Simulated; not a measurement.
Q: Free-standing sheets of NiSb2Se4, MnBi2Te4-type layer and FGe2, diamond (111) sheet of 2 bilayers layer are relaxed with plane-wave PAW r²SCAN+D4. Aligned at the vacuum level, what band offsets and what type of junction result?

A: NiSb2Se4: VBM -4.86, CBM -4.35 eV; FGe2: VBM -7.23, CBM -6.77 eV. Valence offset 2.37 eV (NiSb2Se4 higher), conduction offset 2.41 eV (FGe2 lower): type III (broken gap).

Mismatch of the primitive lattice constants: 3.913 against 4.062 Å, 3.7 %.

Natural alignment of Kohn–Sham levels: no interface dipole, strain or quasiparticle shift.

Spin orders computed, not proven ground states: NiSb2Se4, MnBi2Te4-type layer ferromagnetic. All cells were relaxed under the symmetry of their starts (and spin orders); stability against distortions was not tested throughout. Scalar-relativistic: spin–orbit coupling is off unless named, which matters more the heavier the elements. Constructed layers (a layer type filled with these elements): NiSb2Se4, MnBi2Te4-type layer; FGe2, diamond (111) sheet of 2 bilayers layer.

Potentials: the later of the program's two PAW sets.
